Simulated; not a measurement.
A run. Input:

Input:
```yaml
crystal:
  lattice:
    - [4.0769952406, 0.0, 0.0]
    - [-2.0384976203, 3.5307814494, 0.0]
    - [0.0, 0.0, 4.9169918306]
  atoms:
    - { symbol: Ga, position: [0.6666666667, 0.3333333333, 0.3602722217] }
    - { symbol: Ga, position: [0.3333333333, 0.6666666667, 0.6397277783] }
    - { symbol: Ga, position: [0.0, 0.0, 0.0] }
    - { symbol: Ni, position: [0.6666666667, 0.3333333333, 0.8587488561] }
    - { symbol: Ni, position: [0.3333333333, 0.6666666667, 0.1412511439] }
kpoints:
  mp_grid: { grid: [9, 9, 6] }
  band_path:
    path:
      - [[0.0, 0.0, 0.0], [0.5, 0.0, 0.0], [0.3333333333, 0.3333333333, 0.0], [0.0, 0.0, 0.0], [0.0, 0.0, 0.5], [0.5, 0.0, 0.5], [0.3333333333, 0.3333333333, 0.5], [0.0, 0.0, 0.5]]  # Γ-M-K-Γ-A-L-H-A
      - [[0.5, 0.0, 0.5], [0.5, 0.0, 0.0]]  # L-M
      - [[0.3333333333, 0.3333333333, 0.5], [0.3333333333, 0.3333333333, 0.0]]  # H-K
    npoints: 8
basis: { xc_grid: 2 }
hamiltonian:
  xc: pbe
  pseudopotentials: { kind: paw }
magnetization: { noncollinear: true, spin_orbit: true }
scf:
  n_extra_bands: 13
  convergence: { dr2_threshold: 0.0000000001 }
  occupations: { method: gaussian, width: 0.05 }
output: { eigenvalues: true }
```

Output (shortened):

```
Pseudopotential: Ga, paw_fr, valence charge 13
Pseudopotential: Ni, paw_fr, valence charge 18
Functional definition: PBE
non-collinear run that drives no moment, with spin-orbit …
Crystal: 5 atoms, lattice volume = 70.780 Å³
Basis set: ecut = 420 eV, 1385 PW (Γ), exchange–correlation on 60×60×72 points (8 copies of the dense FFT grid, shifted against one another)
Bands: 88, of which v1, the nominal top of the filled ones, is band 75 counted from 1 (74 counted from 0)
Symmetry: 12 space group operations + 12 with time reversal
k-points: 62 of 486
Projection manifold: j_resolved (fully-relativistic pseudo-atomic orbitals)
SCF iter   1: F=—  HF=-23033.360591 eV  |F-HF|=—  |Δ(HF+E_count)|=         —  Δρ=1.32e-1  dr2=1.30e1  dr2_m=0.00e0 (ungated)  ethr=3.10e-3  |M|=0.00e0 ∫|m|=0.00e0 μB  |m|>n=0.0e0 m-floor=0.0e0 τ_xc=0.0e0  β_m=0.30  ⟨swp⟩=6.2  Hψ=11880  notcnv=0  defer=36
preconditioner: auto → Kerker (q_TF=auto, 2.755 Å⁻¹)
spin=Noncollinear: Kerker preconditioning applied to the charge; magnetization (m_x, m_y, m_z) channels mix plain (no charge-response kernel on spin).
SCF iter   2: F=—  HF=-23032.128702 eV  |F-HF|=—  |Δ(HF+E_count)|=    1.23e0  Δρ=4.84e-2  dr2=1.51e0  dr2_m=0.00e0 (ungated)  ethr=3.10e-3  |M|=0.00e0 ∫|m|=0.00e0 μB  |m|>n=0.0e0 m-floor=0.0e0 τ_xc=0.0e0  β_m=0.29  ⟨swp⟩=3.0  Hψ=5716  notcnv=0  defer=434
SCF iter   3: F=—  HF=-23031.826865 eV  |F-HF|=—  |Δ(HF+E_count)|=   3.02e-1  Δρ=3.35e-2  dr2=1.66e0  dr2_m=0.00e0 (ungated)  ethr=2.01e-3  |M|=0.00e0 ∫|m|=0.00e0 μB  |m|>n=0.0e0 m-floor=0.0e0 τ_xc=0.0e0  β_m=0.39  ⟨swp⟩=2.1  Hψ=3896  notcnv=0  defer=434
SCF iter   4: F=—  HF=-23031.394909 eV  |F-HF|=—  |Δ(HF+E_count)|=   4.32e-1  Δρ=2.45e-2  dr2=2.66e-1  dr2_m=0.00e0 (ungated)  ethr=2.01e-3  |M|=0.00e0 ∫|m|=0.00e0 μB  |m|>n=0.0e0 m-floor=0.0e0 τ_xc=0.0e0  β_m=0.55  ⟨swp⟩=2.4  Hψ=3620  notcnv=0  defer=434
SCF iter   5: F=—  HF=-23031.379407 eV  |F-HF|=—  |Δ(HF+E_count)|=   1.55e-2  Δρ=1.21e-2  dr2=7.86e-2  dr2_m=0.00e0 (ungated)  ethr=3.55e-4  |M|=0.00e0 ∫|m|=0.00e0 μB  |m|>n=0.0e0 m-floor=0.0e0 τ_xc=0.0e0  β_m=0.68  ⟨swp⟩=2.1  Hψ=3357  notcnv=0  defer=432
SCF iter   6: F=—  HF=-23031.368343 eV  |F-HF|=—  |Δ(HF+E_count)|=   1.11e-2  Δρ=7.50e-3  dr2=3.57e-2  dr2_m=0.00e0 (ungated)  ethr=1.05e-4  |M|=0.00e0 ∫|m|=0.00e0 μB  |m|>n=0.0e0 m-floor=0.0e0 τ_xc=0.0e0  β_m=0.84  ⟨swp⟩=2.1  Hψ=3580  notcnv=0  defer=432
SCF iter   7: F=—  HF=-23031.367306 eV  |F-HF|=—  |Δ(HF+E_count)|=   1.04e-3  Δρ=2.59e-3  dr2=4.51e-3  dr2_m=0.00e0 (ungated)  ethr=4.75e-5  |M|=0.00e0 ∫|m|=0.00e0 μB  |m|>n=0.0e0 m-floor=0.0e0 τ_xc=0.0e0  β_m=0.92  ⟨swp⟩=2.0  Hψ=2856  notcnv=0  defer=432
SCF iter   8: F=—  HF=-23031.367325 eV  |F-HF|=—  |Δ(HF+E_count)|=   1.92e-5  Δρ=6.81e-4  dr2=3.01e-4  dr2_m=0.00e0 (ungated)  ethr=6.02e-6  |M|=0.00e0 ∫|m|=0.00e0 μB  |m|>n=0.0e0 m-floor=0.0e0 τ_xc=0.0e0  β_m=0.77  ⟨swp⟩=2.0  Hψ=4376  notcnv=0  defer=432
SCF iter  16: F=-23031.367233 eV  HF=-23031.367233 eV  |F-HF|=7.28e-12  |Δ(HF+E_count)|=  3.27e-11  Δρ=1.40e-7  dr2=8.90e-12  dr2_m=0.00e0 (ungated)  ethr=1.00e-12  |M|=0.00e0 ∫|m|=0.00e0 μB  |m|>n=0.0e0 m-floor=0.0e0 τ_xc=0.0e0  ⟨swp⟩=2.0  Hψ=7526  notcnv=0
SCF 1 converged in 16 iterations: F = -23031.367233 eV  dr2 = 8.90e-12
NSCF: frozen V_eff on 75 k-points
SCF converged after 16 iterations
Magnetization: |M| = 0.0000 μB,  M = (+0.0000, +0.0000, +0.0000) μB
Absolute magnetization: 0.0000 μB (∫|m|)
  site 0: m = (+0.0000, +0.0000, +0.0000) μB, |m| = 0.0000 μB  (R = 1.01 Å)
  site 1: m = (+0.0000, +0.0000, +0.0000) μB, |m| = 0.0000 μB  (R = 1.01 Å)
  site 2: m = (+0.0000, +0.0000, +0.0000) μB, |m| = 0.0000 μB  (R = 1.01 Å)
  site 3: m = (+0.0000, +0.0000, +0.0000) μB, |m| = 0.0000 μB  (R = 1.01 Å)
  site 4: m = (+0.0000, +0.0000, +0.0000) μB, |m| = 0.0000 μB  (R = 1.01 Å)
Free energy (F): -23031.367233 eV
Harris-Foulkes:  -23031.367233 eV  (|F-HF|=7.28e-12)
Internal energy: -23031.364169 eV  (E = F + TS)
E sigma→0 (E₀):  -23031.365701 eV
Entropy (-TS):   -0.003063 eV (-0.613 meV/atom)
Fermi energy:    13.523035 eV
--- Per-component energies (eV) ---
  E_band       = -699.541400
  E_kinetic    = 918.336421
  E_local      = -13581.070465  (includes V_loc(G=0)·N_el)
  E_nonlocal   = 2548.961995
  E_hartree    = 6052.348637
  E_xc         = -378.647865
  E_vxc        = -395.239436  (∫ρ·V_xc dr)
  E_paw        = -9232.715978  (= ΣΔE_a)
  E_vpaw       = -2295.227665  (= ΣTr[D̂ρ^β])
  E_aug_tail   = 0.000772  (compensation charges beyond the density's cutoff)
  E_ewald      = -9358.577687
  E_smearing   = -0.003063  (= −TS)
  E_closure    = 0.000000  (closes the sum)
  Σ components = -23031.367233   (vs F -23031.367233, Δ=0.00e0)
  [band-id]    e_kinetic+e_local+e_nonlocal+2·e_hartree+e_vxc+e_vpaw+e_augmentation_tail = -699.541104   (vs E_band -699.541400, Δ=2.96e-4)
--- Band table (eV; the first three rows and the last of 62) ---
  k-point 0: bands = ["-89.7125", "-89.7125", "-89.7079", "-89.7079", "-51.6143", "-51.6143", "-51.5988", "-51.5988", "-49.4307", "-49.4307", "-49.4153", "-49.4153", "-49.4152", "-49.4152", "-49.3945", "-49.3945", "-1.6094", "-1.6094", "-1.6026", "-1.6026", …
  k-point 1: bands = ["-89.7125", "-89.7125", "-89.7079", "-89.7079", "-51.6143", "-51.6143", "-51.5988", "-51.5988", "-49.4307", "-49.4307", "-49.4153", "-49.4153", "-49.4151", "-49.4151", "-49.3945", "-49.3945", "-1.6032", "-1.6032", "-1.5952", "-1.5952", …
  k-point 2: bands = ["-89.7125", "-89.7125", "-89.7079", "-89.7079", "-51.6143", "-51.6143", "-51.5988", "-51.5988", "-49.4307", "-49.4307", "-49.4154", "-49.4154", "-49.4151", "-49.4151", "-49.3945", "-49.3945", "-1.5913", "-1.5913", "-1.5764", "-1.5764", …
  k-point 61: bands = ["-89.7102", "-89.7102", "-89.7102", "-89.7102", "-51.6067", "-51.6067", "-51.6067", "-51.6067", "-49.4290", "-49.4290", "-49.4230", "-49.4230", "-49.4050", "-49.4050", "-49.3991", "-49.3991", "-1.5743", "-1.5743", "-1.5440", "-1.5440", …
```

Cost: about 4 core-minutes (a rough figure) on shared cores.

Space group P-3m1 (La2O3 or Ni2Al3 type). The workflow started from a Materials Project entry (that database holds measured and hypothetical structures alike); the Crystallography Open Database files this formula in space group No. 164, but the cells were not matched. Its standing as an ambient phase is unchecked. Symmetry was held in the PBE relaxation; of distortions, only those at the zone centre were tested. No spin polarisation was allowed.

Potentials: the later of the program's two PAW sets.

The program is a plane-wave DFT code.
